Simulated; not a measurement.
ScAg3 (Cu3Au type, space group No. 221), PBEsol in a plane-wave PAW code, all energies at zero smearing, with the estimated change up to a 700 eV cutoff added, with one set of potentials and settings (totals compare only within such a set). Cell of 4 atoms (3 Ag, 1 Sc): -24678.714 eV.

```csv
element,reference phase,E (eV/atom)
Ag,"P6_3/mmc, 4 atoms in the cell",-7522.3024
Sc,"P6_3/mmc, 2 atoms in the cell",-2111.3717
```

Formation energy per atom, worked out: (-24678.714 − 3×(-7522.3024) − 1×(-2111.3717))/4 = -0.109 eV/atom (-10 kJ per mol of atoms), at 0 K, without zero-point energy or fitted corrections.

Space group Pm-3m (Cu3Au type). The start of the workflow was typed in or built on a structure type; neither database checked (COD, Materials Project) lists it. Whether it is the stable phase at ambient conditions was not checked. The PBEsol relaxation kept the symmetry of its start; of distortions, only those at the zone centre were tested. The run is not spin-polarised. The references are the lowest solids computed at this level, not always the standard phases.

Potentials: the earlier of the program's two PAW sets. The files were generated under PBE; for other functionals the program regenerates the frozen cores, and for LDA and PBEsol the local potential too.
